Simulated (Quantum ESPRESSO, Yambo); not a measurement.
Quasiparticle gap of SiO2

SiO2 has the hexagonal space group P6₃/mmc (No. 194), Pearson symbol hP12. Lattice parameters: a = b = 5.233 Å, c = 8.540 Å, α = β = 90.00°, γ = 120.00°. O1 on 6g is coordinated by 2 Si at 1.602 Å (linear). O2 on 2c is coordinated by 2 Si at 1.602 Å (linear). Si on 4f sees 4 O at 1.602 Å (tetrahedral). (Neighbours: up to the widest gap in distance over summed covalent radii, below 1.35, at either atom.)

The geometry is that of Materials Project entry mp-7087, symmetrised and not relaxed again.

Starting point: LDA (pw.x of Quantum ESPRESSO, ONCV potentials, without SOC). G0W0 in Yambo: 3×3×2 Γ-centred k mesh, 288 bands and a 7 Ry block in the screening, 288 bands in G with the Bruneval-Gonze terminator, plasmon pole fitted at 27.2 eV.

```
Item                                             Result
----------------------------------------------  -------
LDA gap along the band path                     5.36 eV
LDA gap between the mesh's edge points (Γ → Γ)  5.36 eV
G0W0 gap between the same points                8.47 eV
```

| k point | band | E LDA (eV) | E QP (eV) | shift (eV) | Z |
|---|---|---|---|---|---|
| Γ | VB | 0.00 | -1.89 | -1.89 | 0.82 |
| Γ | CB | 5.36 | 6.57 | 1.22 | 0.89 |
| A | VB | 0.00 | -1.90 | -1.90 | 0.82 |
| A | CB | 6.11 | 7.40 | 1.29 | 0.89 |
| K | VB | -0.21 | -2.13 | -1.92 | 0.82 |
| K | CB | 8.06 | 9.31 | 1.25 | 0.90 |
| H | VB | -0.60 | -2.59 | -1.98 | 0.82 |
| H | CB | 8.25 | 9.50 | 1.25 | 0.90 |

Energies count from the LDA valence-band maximum.

Nearest settings tried, and what they do to the gap: 107 bands in W, 107 bands in G: +75 meV. Not varied: block, mesh. So the settings aren't converged at that level.

This is not the ordinary phase of the substance.
